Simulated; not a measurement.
Problem. Each is relaxed and computed with PBEsol (plane waves, PAW). Which is the only one with a gap?
(A) TaC, CsCl type
(B) TaP, P-6m2 (Ta on 1e, P on 1b)
(C) Ta2C, P4/nmm (Ta on 2a, Ta on 2c, C on 2c)
(D) LiTaO3, P4mm (Ta on 1b, Li on 1a, O on 1b, O on 2c)

Solution. D, LiTaO3, P4mm (Ta on 1b, Li on 1a, O on 1b, O on 2c). LiTaO3: gap 2.21 eV (indirect); TaC: metal; TaP: metal; Ta2C: metal. Constructed cells (a structure type filled with these elements, in neither database checked): TaC, CsCl type; Ta2C, P4/nmm (Ta on 2a, Ta on 2c, C on 2c). Typed or built starts, not in the databases checked: LiTaO3, P4mm (Ta on 1b, Li on 1a, O on 1b, O on 2c). Not the usual ambient phase: LiTaO3, P4mm (Ta on 1b, Li on 1a, O on 1b, O on 2c); TaC, CsCl type. Standing as an ambient phase not checked: TaP, P-6m2 (Ta on 1e, P on 1b). Unstable at this level: TaC, CsCl type. All cells were relaxed under the symmetry of their starts (and spin orders); stability against distortions was not tested throughout. Rows with no word on spin ran without spin polarisation. Scalar-relativistic: spin–orbit coupling is off unless named, which matters more the heavier the elements.

Potentials: the earlier of the program's two PAW sets. The files were generated under PBE; for other functionals the program regenerates the frozen cores, and for LDA and PBEsol the local potential too.
